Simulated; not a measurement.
Candidates compared on computed values. The current through a thin insulator falls as exp(−2kd), with k the slowest decay constant of states in the gap.

The reference row is sapphire. The Fermi level is put at mid-gap. Of the planes computed for each crystal, the one with the slowest decay is listed. Wanted: the thickness for 6 decades of attenuation, and how many decades a 1.5 nm film gains over the reference.

Computed with a plane-wave PAW program, with an older set of its potentials. plane, in the cell as filed, gap, decay constant k, slowest state: r²SCAN, complex band structure, on cells taken as filed or relaxed beforehand.

No claim is made that these are known or stable phases: GaAlN2 (P3m1, hP4); Ga2AsP (R3m, hR4). Cells under pressure at the level used (negative: too large): AlN −4 GPa, sapphire −7 GPa. Spin–orbit coupling is left out unless named; no shift is given for GaN, GeO2, GaP, GaAlN2 (P3m1, hP4), AlAs, Ga2AsP (R3m, hR4), InP.

```tsv
crystal	plane, in the cell as filed	gap on the mesh (eV)	k at mid-gap (1/Å)	planes computed	slowest state
AlN (wurtzite)	(100)	4.68	0.300	1	at Γ
GaN (wurtzite)	(100)	2.32	0.164	1	at Γ
GeO2 (rutile)	(111)	2.44	0.229	2	at Γ
GaP (zinc blende)	(110)	1.85	0.123	1	at Γ
GaAlN2 (P3m1, hP4)	(100)	3.37	0.222	1	at Γ
sapphire (α-Al2O3), reference	(100)	6.76	0.394	1	at Γ
AlAs (zinc blende)	(111)	1.81	0.130	3	at Γ
Ga2AsP (R3m, hR4)	(001)	1.46	0.090	1	at Γ
AlP (zinc blende)	(111)	1.92	0.165	3	at Γ
InP (zinc blende)	(110)	1.03	0.068	1	at Γ
```

Model: decades per nm = 2k × 10 Å/ln 10 = 8.686 k; thickness = 6/(decades per nm); extra decades of a 1.5 nm film = 1.5 × (row − reference).

Question: From the table, find decades per nm, thickness and decades beyond the reference for AlP.

Answer: 
1. decades per nm: 8.686 × 0.165 = 1.433
2. thickness: 6/1.433 = 4.19 nm
3. decades beyond the reference: 1.5 × (1.433 − 3.422) = −3.0

Question: Which order results for decades per nm (highest first)?

Answer: The same steps for every row:

```
crystal                        decades per nm  thickness (nm)  decades beyond the reference
-----------------------------  --------------  --------------  ----------------------------
AlN (wurtzite)                          2.606            2.30                          −1.2
GaN (wurtzite)                          1.425            4.21                          −3.0
GeO2 (rutile)                           1.989            3.02                          −2.1
GaP (zinc blende)                       1.068            5.62                          −3.5
GaAlN2 (P3m1, hP4)                      1.928            3.11                          −2.2
sapphire (α-Al2O3), reference           3.422            1.75                           0.0
AlAs (zinc blende)                      1.129            5.31                          −3.4
Ga2AsP (R3m, hR4)                       0.782            7.67                          −4.0
AlP (zinc blende)                       1.433            4.19                          −3.0
InP (zinc blende)                       0.591           10.15                          −4.2
```

In order of decades per nm, highest first: sapphire (3.422 ± 0.21), AlN (2.606 ± 0.16), GeO2 (1.989 ± 0.12) ≈ GaAlN2 (P3m1, hP4) (1.928 ± 0.12), AlP (1.433 ± 0.086) ≈ GaN (1.425 ± 0.085), AlAs (1.129 ± 0.068) ≈ GaP (1.068 ± 0.064), Ga2AsP (R3m, hR4) (0.782 ± 0.047), InP (0.591 ± 0.035). The ± follows from allowances picked for this note (decay constant k 6 %), carried to first order and added in quadrature; ≈ joins neighbours closer than their two ± added in quadrature. 0 of the 9 others clearly beat the reference on this figure.

Question: How does decay constant k vary with gap across these crystals?

Answer: Decay constant k rises with gap in these rows (rank correlation 0.96 over 10 rows). The usual reason: in a two-band picture k at mid-gap grows as the square root of gap times mass.

The gaps are the functional's own, as a rule smaller than measured ones, and k shrinks with them; planes not computed could decay more slowly; interface matching and symmetry filtering by the electrodes are not included. Where several phases of a formula are at hand, those over 0.1 eV/atom above the lowest were not drawn (by r²SCAN where it compared them, else by the largest value; a layered or molecular lowest phase counts only with a dispersion term); other phases could lie lower still. Crystals of Pb, Bi, Tl or Hg, those whose gap spin–orbit coupling moves by over 0.3 eV, and those of Te, I or Sb with no such test at hand were not drawn. Rows were sampled with a lean to familiar crystals, related or not, whatever their agreement with measurement; tables with many equal figures were not kept. Limits of the draw: gap over 1 eV, no layered crystals, primitive or conventional cells alone; no unfamiliar magnets, and cubic perovskites only if shown or known to be stable. As a rule kept out of such tables: 4f compounds, open-shell compounds run without a Hubbard term, cells found unstable in the tests at hand, cells close to a higher symmetry, and runs set to a pressure or over 12 % in volume from the crystal's fullest run.
